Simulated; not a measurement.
Input file for the program:

Input:
```yaml
crystal:
  lattice:
    - [3.1609998695, 0.0, 0.0]
    - [-1.5804999348, 2.7375061884, 0.0]
    - [0.0, 0.0, 12.295]
  atoms:
    - { symbol: Mo, position: [0.3333333333, 0.6666666667, 0.25] }
    - { symbol: Mo, position: [0.6666666667, 0.3333333333, 0.75] }
    - { symbol: S, position: [0.3333333333, 0.6666666667, 0.6275] }
    - { symbol: S, position: [0.6666666667, 0.3333333333, 0.1275] }
    - { symbol: S, position: [0.6666666667, 0.3333333333, 0.3725] }
    - { symbol: S, position: [0.3333333333, 0.6666666667, 0.8725] }
kpoints:
  mp_grid: { grid: [9, 9, 2] }
basis: { xc_grid: 2 }
hamiltonian:
  xc: pbe
  pseudopotentials: { kind: paw }
scf:
  occupations: { method: gaussian, width: 0.05 }
relax:
  f_tol: 0.02
  max_steps: 150
  cell: {}
output: { eigenvalues: true }
```

Output (shortened):

```
Pseudopotential: Mo, paw, valence charge 14
Pseudopotential: S, paw, valence charge 6
Functional definition: PBE
Crystal: 6 atoms, lattice volume = 106.392 Å³
Basis set: ecut = 420 eV, 2057 PW (Γ), exchange–correlation on 48×48×180 points (8 copies of the dense FFT grid, shifted against one another)
Bands: 32, of which v1, the nominal top of the filled ones, is band 26 counted from 1 (25 counted from 0)
Symmetry: 24 space group operations
Space group: P63/mmc (ITA 194), of the structure as read, at distance tolerance 4.7e-5 Å
k-points: 24 of 162
SCF 1 converged in 6 iterations: F = -13525.390976 eV  dr2 = 6.12e-8
relax step   1: F+E_penalty+E_count = -13525.39097572 eV  Δ(F+E_penalty+E_count) = +0.000e0 eV  max|allowed force component| = 1.216e0 eV/Å  Δτ_max = 0.0000 Å  P = +8.890 GPa  Ω = 106.392 Å³  (6 SCF iters, dr2 threshold 1.00e-7 eV, accepted)
Crystal: 6 atoms, lattice volume = 112.429 Å³
Basis set: ecut = 420 eV, 2203 PW (Γ), exchange–correlation on 48×48×180 points (8 copies of the dense FFT grid, shifted against one another)
SCF 2 converged in 7 iterations: F = -13525.592287 eV  dr2 = 3.18e-8
relax step   2: F+E_penalty+E_count = -13525.59228676 eV  Δ(F+E_penalty+E_count) = -2.013e-1 eV  max|allowed force component| = 2.978e-1 eV/Å  Δτ_max = 0.0008 Å  P = -0.230 GPa  Ω = 112.429 Å³  energy of the carried Pulay correction = -7.048e-4 eV  (7 SCF …
Crystal: 6 atoms, lattice volume = 118.817 Å³
Basis set: ecut = 420 eV, 2361 PW (Γ), exchange–correlation on 48×48×180 points (8 copies of the dense FFT grid, shifted against one another)
SCF 3 converged in 7 iterations: F = -13525.613438 eV  dr2 = 8.11e-8
relax step   3: F+E_penalty+E_count = -13525.61343765 eV  Δ(F+E_penalty+E_count) = -2.115e-2 eV  max|allowed force component| = 1.210e-1 eV/Å  Δτ_max = 0.0789 Å  P = -0.419 GPa  Ω = 118.817 Å³  energy of the carried Pulay correction = -1.410e-3 eV  (7 SCF …
Crystal: 6 atoms, lattice volume = 118.364 Å³
Basis set: ecut = 420 eV, 2349 PW (Γ), exchange–correlation on 48×48×180 points (8 copies of the dense FFT grid, shifted against one another)
SCF 4 converged in 5 iterations: F = -13525.626284 eV  dr2 = 4.78e-7
relax step   4: F+E_penalty+E_count = -13525.62628363 eV  Δ(F+E_penalty+E_count) = -1.285e-2 eV  max|allowed force component| = 4.789e-2 eV/Å  Δτ_max = 0.0025 Å  P = +0.200 GPa  Ω = 118.364 Å³  energy of the carried Pulay correction = -1.361e-3 eV  (5 SCF …
Crystal: 6 atoms, lattice volume = 119.738 Å³
Basis set: ecut = 420 eV, 2385 PW (Γ), exchange–correlation on 48×48×180 points (8 copies of the dense FFT grid, shifted against one another)
SCF 5 converged in 6 iterations: F = -13525.629787 eV  dr2 = 1.41e-7
relax step   5: F+E_penalty+E_count = -13525.62978727 eV  Δ(F+E_penalty+E_count) = -3.504e-3 eV  max|allowed force component| = 3.045e-2 eV/Å  Δτ_max = 0.0187 Å  P = +0.334 GPa  Ω = 119.738 Å³  energy of the carried Pulay correction = -1.508e-3 eV  (6 SCF …
Crystal: 6 atoms, lattice volume = 121.356 Å³
Basis set: ecut = 420 eV, 2387 PW (Γ), exchange–correlation on 48×48×180 points (8 copies of the dense FFT grid, shifted against one another)
SCF 6 converged in 6 iterations: F = -13525.631122 eV  dr2 = 3.28e-8
relax step   6: F+E_penalty+E_count = -13525.63112229 eV  Δ(F+E_penalty+E_count) = -1.335e-3 eV  max|allowed force component| = 5.450e-3 eV/Å  Δτ_max = 0.0154 Å  P = -0.024 GPa  Ω = 121.356 Å³  energy of the carried Pulay correction = -1.679e-3 eV  (6 SCF …
Crystal: 6 atoms, lattice volume = 122.196 Å³
Basis set: ecut = 420 eV, 2411 PW (Γ), exchange–correlation on 48×48×180 points (8 copies of the dense FFT grid, shifted against one another)
SCF 7 converged in 7 iterations: F = -13525.631257 eV  dr2 = 1.12e-9
relax step   7: F+E_penalty+E_count = -13525.63125673 eV  Δ(F+E_penalty+E_count) = -1.344e-4 eV  max|allowed force component| = 8.506e-3 eV/Å  Δτ_max = 0.0105 Å  P = +0.032 GPa  Ω = 122.196 Å³  energy of the carried Pulay correction = -1.767e-3 eV  (7 SCF …
Crystal: 6 atoms, lattice volume = 122.181 Å³
SCF 8 converged in 5 iterations: F = -13525.631266 eV  dr2 = 2.61e-9
relax step   8: F+E_penalty+E_count = -13525.63126633 eV  Δ(F+E_penalty+E_count) = -9.609e-6 eV  max|allowed force component| = 6.569e-4 eV/Å  Δτ_max = 0.0005 Å  P = -0.003 GPa  Ω = 122.181 Å³  energy of the carried Pulay correction = -1.765e-3 eV  (5 SCF …
Crystal: 6 atoms, lattice volume = 122.181 Å³
Basis set: ecut = 420 eV, 2411 PW (Γ), exchange–correlation on 48×48×192 points (8 copies of the dense FFT grid, shifted against one another)
SCF 9 converged in 6 iterations: F = -13525.637238 eV  dr2 = 1.20e-11
relax step   9: F+E_penalty+E_count = -13525.63723792 eV  Δ(F+E_penalty+E_count) = -5.972e-3 eV  max|allowed force component| = 8.201e-4 eV/Å  Δτ_max = 0.0000 Å  P = +0.075 GPa  Ω = 122.181 Å³  stress off target by 1.93e-1 GPa  SCF on the basis re-selected at …
Crystal: 6 atoms, lattice volume = 123.665 Å³
Basis set: ecut = 420 eV, 2423 PW (Γ), exchange–correlation on 48×48×192 points (8 copies of the dense FFT grid, shifted against one another)
SCF 10 converged in 6 iterations: F = -13525.638659 eV  dr2 = 6.31e-8
relax step  10: F+E_penalty+E_count = -13525.63865862 eV  Δ(F+E_penalty+E_count) = -1.421e-3 eV  max|allowed force component| = 2.117e-3 eV/Å  Δτ_max = 0.0165 Å  P = +0.047 GPa  Ω = 123.665 Å³  energy of the carried Pulay correction = -1.577e-4 eV  (6 SCF …
Crystal: 6 atoms, lattice volume = 127.278 Å³
Basis set: ecut = 420 eV, 2497 PW (Γ), exchange–correlation on 48×48×192 points (8 copies of the dense FFT grid, shifted against one another)
SCF 11 converged in 8 iterations: F = -13525.640092 eV  dr2 = 2.01e-9
relax step  11: F+E_penalty+E_count = -13525.64009174 eV  Δ(F+E_penalty+E_count) = -1.433e-3 eV  max|allowed force component| = 3.386e-2 eV/Å  Δτ_max = 0.0404 Å  P = +0.170 GPa  Ω = 127.278 Å³  energy of the carried Pulay correction = -6.076e-4 eV  (8 SCF …
Crystal: 6 atoms, lattice volume = 128.188 Å³
Basis set: ecut = 420 eV, 2509 PW (Γ), exchange–correlation on 48×48×192 points (8 copies of the dense FFT grid, shifted against one another)
SCF 12 converged in 6 iterations: F = -13525.640283 eV  dr2 = 1.75e-8
relax step  12: F+E_penalty+E_count = -13525.64028287 eV  Δ(F+E_penalty+E_count) = -1.911e-4 eV  max|allowed force component| = 3.268e-3 eV/Å  Δτ_max = 0.0078 Å  P = +0.007 GPa  Ω = 128.188 Å³  energy of the carried Pulay correction = -7.371e-4 eV  (6 SCF …
Crystal: 6 atoms, lattice volume = 129.459 Å³
Basis set: ecut = 420 eV, 2581 PW (Γ), exchange–correlation on 48×48×192 points (8 copies of the dense FFT grid, shifted against one another)
SCF 13 converged in 9 iterations: F = -13525.640199 eV  dr2 = 7.14e-12
relax step  13: F+E_penalty+E_count = -13525.64019939 eV  Δ(F+E_penalty+E_count) = +8.348e-5 eV  max|allowed force component| = 5.379e-3 eV/Å  Δτ_max = 0.0132 Å  P = +0.023 GPa  Ω = 129.459 Å³  energy of the carried Pulay correction = -9.298e-4 eV  (9 SCF iters, accepted)
Crystal: 6 atoms, lattice volume = 129.459 Å³
Basis set: ecut = 420 eV, 2581 PW (Γ), exchange–correlation on 48×48×200 points (8 copies of the dense FFT grid, shifted against one another)
SCF 14 converged in 6 iterations: F = -13525.641132 eV  dr2 = 7.71e-12
relax step  14: F+E_penalty+E_count = -13525.64113167 eV  Δ(F+E_penalty+E_count) = -9.323e-4 eV  max|allowed force component| = 5.306e-3 eV/Å  Δτ_max = 0.0000 Å  P = +0.019 GPa  Ω = 129.459 Å³  stress off target by 4.92e-2 GPa  SCF on the basis re-selected at …
SCF converged after 6 iterations
Free energy (F): -13525.641132 eV
Harris-Foulkes:  -13525.641132 eV  (|F-HF|=7.28e-12)
Internal energy: -13525.641132 eV  (E = F + TS)
E sigma→0 (E₀):  -13525.641132 eV
Fermi energy:    8.382635 eV
--- Per-component energies (eV) ---
  E_band       = -455.876200
  E_kinetic    = 1309.818043
  E_local      = -5760.173504  (includes V_loc(G=0)·N_el)
  E_nonlocal   = 398.132010
  E_hartree    = 2355.809496
  E_xc         = -756.105441
  E_vxc        = -808.733571  (∫ρ·V_xc dr)
  E_paw        = -8802.942936  (= ΣΔE_a)
  E_vpaw       = -306.538116  (= ΣTr[D̂ρ^β])
  E_aug_tail   = 0.000084  (compensation charges beyond the density's cutoff)
  E_ewald      = -2270.178885
  E_smearing   =  0.000000  (= −TS)
  E_closure    =  0.000000  (closes the sum)
  Σ components = -13525.641132   (vs F -13525.641132, Δ=0.00e0)
--- Forces (eV/Å), atoms counted from 1 ---
  atom   1  Mo     0.00000000     0.00000000     0.00000000
  atom   2  Mo     0.00000000     0.00000000     0.00000000
  atom   3  S      0.00000000     0.00000000    -0.00530622
  atom   4  S      0.00000000     0.00000000    -0.00530622
  atom   5  S      0.00000000     0.00000000     0.00530622
  atom   6  S      0.00000000     0.00000000     0.00530622
  max |Σ_I F_I| component: 5.78e-18 eV/Å
--- Stress (GPa, compression-positive) ---
        0.003264       0.000000       0.000000
        0.000000       0.003264       0.000000
        0.000000       0.000000       0.049216
  P = ⅓ Tr σ = 0.0186 GPa (0.186 kbar)
--- Band table (eV; the first three rows and the last of 24) ---
  k-point 0: bands = ["-53.4247", "-53.4247", "-27.5595", "-27.5595", "-27.3551", "-27.3551", "-27.3551", "-27.3551", "-6.6389", "-6.6174", "-5.3425", "-5.3032", "1.7660", "1.9443", "4.8384", "4.8384", "4.8390", "4.8390", "5.3914", "5.9415", "5.9415", …
  k-point 1: bands = ["-53.4247", "-53.4247", "-27.5595", "-27.5595", "-27.3551", "-27.3551", "-27.3551", "-27.3551", "-6.6283", "-6.6283", "-5.3228", "-5.3228", "1.8518", "1.8518", "4.8387", "4.8387", "4.8387", "4.8387", "5.6657", "5.6657", "5.9426", …
  k-point 2: bands = ["-53.4204", "-53.4204", "-27.5508", "-27.5508", "-27.3992", "-27.3992", "-27.3652", "-27.3652", "-6.4595", "-6.4382", "-5.2677", "-5.2308", "1.9681", "2.1444", "4.4539", "4.4562", "4.8421", "5.0250", "5.0262", "5.0958", "5.6667", …
  k-point 23: bands = ["-53.3830", "-53.3830", "-27.6323", "-27.6323", "-27.5898", "-27.5898", "-27.4760", "-27.4760", "-4.5071", "-4.5071", "-4.4256", "-4.4256", "2.0653", "2.0653", "2.8796", "2.8796", "3.3978", "3.3978", "3.9021", "3.9021", "4.5907", …
--- Relaxed structure (12 steps of the walk, 12 accepted, 2 SCFs on fresh bases) ---
  F+E_penalty+E_count = -13525.64113167 eV   max|allowed force component| = 5.306e-3 eV/Å   (the final SCF, on the basis selected at the relaxed cell)
  cell:  # Å, volume = 129.4586 Å³
    - [3.185208051573123, 2.908851499084882e-11, 0.0]
    - [-1.5926040258117529, 2.7584710889865147, 0.0]
    - [0.0, 0.0, 14.734140939820508]
  atoms:
    - { symbol: Mo, position: [0.3333333333333332, 0.6666666666666665, 0.24999999999999997] }
    - { symbol: Mo, position: [0.6666666666666666, 0.33333333333333326, 0.7499999999999998] }
    - { symbol: S, position: [0.3333333333333332, 0.6666666666666665, 0.6439685801011413] }
    - { symbol: S, position: [0.6666666666666666, 0.33333333333333326, 0.1439685801011415] }
    - { symbol: S, position: [0.6666666666666666, 0.33333333333333326, 0.35603141989885845] }
    - { symbol: S, position: [0.3333333333333332, 0.6666666666666665, 0.8560314198988583] }
```

Cost: around 60 core-seconds (rough) on shared cores.

Space group P6_3/mmc. Symmetry was held in the PBE relaxation. The run is not spin-polarised. A crystal of weakly bound layers computed without a dispersion correction: the cell and the soft elastic constants depend strongly on that. The relaxation stopped with 0.049 GPa left along c, just inside its stress tolerance of 0.05 GPa. The layers are so weakly bound here that c = 14.73 Å isn't a converged PBE value: the remaining stress would still push them apart. Scalar-relativistic: spin–orbit coupling is off unless named, which matters more the heavier the elements.

Potentials: the later of the program's two PAW sets.

The program is a plane-wave DFT code.
